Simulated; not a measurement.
## MgNb₄VO₁₂: Electric field gradients

The cell is a computed structure from the Materials Project (it need not be an observed phase).

```
Mg Nb V O
1.0
     5.29412    0.00000    0.00000
     0.01854    5.73411    0.00000
     0.04245    0.70954    7.63556
Mg Nb V O
1 4 1 12
Direct
  0.00088 0.41845 0.21352
  0.98434 0.98618 0.01455
  0.51045 0.51188 0.49296
  0.01712 0.98820 0.51241
  0.49099 0.50996 0.99380
  0.00031 0.41284 0.70704
  0.70695 0.24923 0.57789
  0.91061 0.06274 0.26928
  0.68646 0.83831 0.97274
  0.81811 0.71715 0.57795
  0.17785 0.71303 0.08633
  0.63957 0.52842 0.26250
  0.36940 0.53310 0.76177
  0.81520 0.35495 0.96190
  0.18359 0.35973 0.45699
  0.28822 0.25589 0.07698
  0.09650 0.05506 0.76990
  0.31535 0.83749 0.46910
```

Sites (sets of like atoms) are named by element and the number of their first atom in this list.

Method: Kohn–Sham DFT, PBE, plane waves and PAW, scalar-relativistic, collinear spin, 420 eV cutoff, Γ-centred 5×4×3 k-points, Fermi–Dirac smearing 0.02 eV. Start moments as typed (μB): 3 on each V, none on the rest.

V_zz is the principal component of the electric field gradient with the largest magnitude, η = (V_xx − V_yy)/V_zz and C_Q = eQV_zz/h.

²⁵Mg: I = 5/2, Q = 199.4 mb; Nb-93: I = 9/2, Q = -320.0 mb; ⁵¹V: I = 7/2, Q = -52.00 mb; ¹⁷O: I = 5/2, Q = -25.58 mb. Nuclear quadrupole moments: year-2017 set (Pyykkö).

Q: What field gradients does the calculation give at each kind of site?

A: 

```csv
site,atoms (order as listed),first shell,V_zz (10²¹ V/m²),η,C_Q (MHz)
Mg,1,6 O at 2.06–2.23 Å,0.93,0.33,4.46
Nb2,2,6 O at 1.84–2.32 Å,4.59,0.98,-35.5
Nb3,3,6 O at 1.89–2.20 Å,-5.54,0.86,42.9
Nb4,4,6 O at 1.84–2.31 Å,5.03,0.74,-38.9
Nb5,5,6 O at 1.87–2.22 Å,-5.99,0.82,46.4
V,6,6 O at 2.11–2.19 Å,1.61,0.48,-2.03
O7,7,"2 Nb at 1.89–2.30 Å, 1 V at 2.11 Å; also 1 Mg at 3.26 Å",-3.65,0.37,2.25
O8,8,"2 Nb at 1.96–2.08 Å, 1 Mg at 2.10 Å",3.78,0.54,-2.34
O9,9,"2 Nb at 1.84–2.14 Å, angle 145°; also 1 Mg at 3.34 Å",1.79,0.70,-1.10
O10,10,"2 Nb at 1.91–2.15 Å, 1 V at 2.15 Å",-2.87,0.18,1.77
O11,11,"2 Nb at 1.91–2.18 Å, 1 Mg at 2.09 Å",2.54,0.96,-1.57
O12,12,"2 Nb at 1.89–2.22 Å, 1 Mg at 2.06 Å",2.19,0.92,-1.35
O13,13,"2 Nb at 1.89–2.20 Å, 1 V at 2.13 Å",-2.40,0.20,1.48
O14,14,"2 Nb at 1.95–2.30 Å, 1 V at 2.18 Å, 1 Mg at 2.23 Å",-3.09,0.24,1.91
O15,15,"2 Nb at 1.97–2.31 Å, 1 Mg at 2.11 Å, 1 V at 2.19 Å",-2.75,0.36,1.70
O16,16,"2 Nb at 1.87–2.32 Å, 1 Mg at 2.11 Å; also 1 V at 3.28 Å",-2.73,1.00,1.69
O17,17,"2 Nb at 1.97–2.09 Å, 1 V at 2.12 Å",-4.02,0.39,2.49
O18,18,"2 Nb at 1.84–2.12 Å, angle 145°; also 1 V at 3.35 Å",1.83,0.62,-1.13
```

At O9 and O18 V_zz points along the longer of its two bonds, to Nb (within 5°) in each case. At O10 V_zz stands upright on the plane through its three neighbours (within 8°).

At this cell the PBE pressure is -5 GPa, so with PBE the cell would shrink if it were relaxed. The entry's cell may itself be off. The largest force is 0.6 eV/Å, so the atoms aren't at the calculated equilibrium and relaxing them would move these values. Without spin–orbit coupling (the program notes it for Nb) the gradients can shift by some per cent, and by up to a factor of two, as the program warns. With a gap of 0.5 eV on this mesh, small gradients can still move by 0.1 × 10²¹ V/m² or more as the k-mesh gets denser. All moments are parallel here, as the start or the cell imposes; many such compounds order antiparallel, where fields and spin densities carried over to other atoms largely cancel. The magnetic order is the one that the run reached from its start moments, not necessarily the measured one. Where η is near 1 the sign of V_zz means little.

Run time: the run behind this (18 atoms in its input) took 4.8 min (wall time) on 2 threads of Intel Xeon at 2.5 GHz (Skylake/Cascade Lake), with a peak memory of 1.2 GiB. Command: `dft run input.yaml --threads 2 --pin off --max-ram 5120MiB --backend cpu --events-out ev --progress --plain --runs-dir out`. The host was shared, and the program was a development build.
